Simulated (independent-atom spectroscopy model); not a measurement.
**Microprobe k-ratios of YMn₂Si₂**

Material: YMn₂Si₂, density 5.259 g/cm³ (from a cell in the Crystallography Open Database). k-ratios are calculated against notional pure-element standards by Monte Carlo with 8000 tracks; absorption is included, secondary fluorescence is not, and H to Be give no line.

Input settings:

```yaml
task: "epma"
elements: ["Y", "Mn", "Si"]
counts: [1, 2, 2]
density: 5.259   # g/cm^3
beam_energy: 10.0   # keV
take_off_angle: 52.5   # deg
```

Beam 10 keV at normal incidence, take-off angle 52.5°.

```tsv
line	mass share (%)	k-ratio	k / mass fraction	escaping fraction	mean depth (nm)
Y Lα	34.9	0.294	0.84	0.85	160
Mn Kα	43.1	0.425	0.99	0.99	97
Si Kα	22.0	0.228	1.03	0.87	160
```

Run: 1.8 s of CPU time on 1 thread of Intel(R) Xeon(R) Processor @ 2.60GHz (shared host), peak memory 0.87 GiB. The time includes the standards where they had not yet been cached.
